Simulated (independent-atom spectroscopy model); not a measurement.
# X-ray reflectivity of Al / Si

Calculated: specular X-ray reflectivity by Parratt recursion with Névot-Croce roughness and Henke factors; no beam divergence or background; θ is the grazing angle of incidence, not 2θ. Photon energy 8047.8 eV; layers from the top.

```tsv
layer	density (g/cm³)	thickness (nm)	roughness of its top (nm)
Al	2.32	1.67	0.34
Si	2.33	substrate	0.56
```

```tsv
θ (°)	log₁₀ R
0.1	-0.01
0.15	-0.02
0.2	-0.04
0.25	-0.85
0.3	-1.41
0.35	-1.79
0.4	-2.09
0.45	-2.34
0.5	-2.55
0.55	-2.74
0.6	-2.92
0.65	-3.08
0.7	-3.22
0.75	-3.36
0.8	-3.49
0.85	-3.61
0.9	-3.73
0.95	-3.84
1	-3.94
1.05	-4.04
1.1	-4.14
1.15	-4.23
1.2	-4.32
1.25	-4.40
1.3	-4.48
1.35	-4.56
1.4	-4.64
1.45	-4.72
1.5	-4.79
1.55	-4.86
1.6	-4.93
1.65	-5.00
1.7	-5.07
1.75	-5.13
1.8	-5.20
1.85	-5.26
1.9	-5.32
1.95	-5.39
2	-5.45
2.05	-5.51
2.1	-5.57
2.15	-5.63
2.2	-5.69
2.25	-5.75
2.3	-5.82
2.35	-5.88
2.4	-5.94
2.45	-6.00
2.5	-6.06
2.55	-6.12
```

The reflectivity stays below one half from 0.25° on. Away from its ends the grid shows no minima deeper than 0.02 in log₁₀ R, and log₁₀ R is -6.1 at 2.55°.
